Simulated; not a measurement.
Zn$_{2}$SbN$_{3}$ (space group Cmc2_1)

```xyz
12
Lattice="4.9222 -2.8345 0.0000 4.9222 2.8345 0.0000 0.0000 0.0000 5.3423" Properties=species:S:1:pos:R:3 pbc="T T T"
Zn     8.1505     0.9304     3.7694
Zn     1.6938    -0.9304     1.0983
Zn     1.6938     0.9304     3.7694
Zn     8.1505    -0.9304     1.0983
Sb     4.9222    -1.0215     1.0439
Sb     4.9222     1.0215     3.7150
N      8.2084     0.9372     0.4216
N      1.6359    -0.9372     3.0927
N      1.6359     0.9372     0.4216
N      8.2084    -0.9372     3.0927
N      4.9222    -0.9085     3.0736
N      4.9222     0.9085     0.4025
```

The slice is a (100) plane (indices of the conventional cell) through the point (0.664, 0.992, 0.706) (fractional), spanned by u = [001] and v = [1 -1 0] in vectors of this cell: u (5.34 Å) and v (5.67 Å, at 90° to u). It covers one period; positions are fractions (u, v).

Level of theory: LDA (plane waves to 420 eV, PAW, scalar-relativistic). k mesh 6×6×5. Near the nuclei the fields are pseudised (PAW); where an atom keeps semicore shells as valence, they peak there. Spin-orbit coupling is left out, though Sb is heavy. This structure of Zn2SbN3 comes from the Materials Project and wasn't matched to a measured cell, so whether it has been observed is unchecked. Zn2SbN3 was relaxed with its symmetry unable to fall.

Task: Sketch the valence electron density on this plane as a map.

Result: 
```tsv
v \ u	0.00	0.13	0.26	0.39	0.52	0.65	0.78	0.91
0.88	0.0	-0.5	-0.3	0.0	-0.5	-1.1	-1.0	-0.3
0.75	-1.1	-1.3	-1.2	-1.0	-1.0	-1.3	-1.3	-1.1
0.62	-1.2	-1.4	-1.4	-1.2	-1.2	-1.4	-1.4	-1.2
0.50	-0.6	-1.1	-1.2	-0.7	-0.5	-0.8	-0.6	-0.4
0.38	0.0	-1.0	-1.0	0.2	1.3	-0.2	0.3	0.5
0.25	-0.1	-1.0	-0.9	0.0	0.8	-0.3	0.1	0.4
0.12	0.0	-0.5	-0.3	0.0	-0.4	-1.0	-0.7	-0.2
0.00	1.7	0.1	0.2	0.6	-0.1	-1.1	-0.8	0.7
```

Values: log₁₀ of the valence density in e/Å³. The scale is logarithmic, as a density can span decades between atoms and voids.
